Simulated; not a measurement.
Na (hcp (Mg type)), relaxed with PBE+D3(BJ) (plane waves, PAW): a = b = 3.618 Å, c = 6.001 Å, α = β = 90.00°, γ = 120.00°.

**Question.** The same phase is relaxed and computed with PBE in the same code. What is the cell now?

**Answer.** a = b = 3.722 Å, c = 6.174 Å, α = β = 90.00°, γ = 120.00°.

Not the usual ambient phase: Na, hcp (Mg type). All cells were relaxed under the symmetry of their starts (and spin orders); stability against distortions was not tested throughout.

Potentials: the later of the program's two PAW sets.

The program is a plane-wave DFT code.
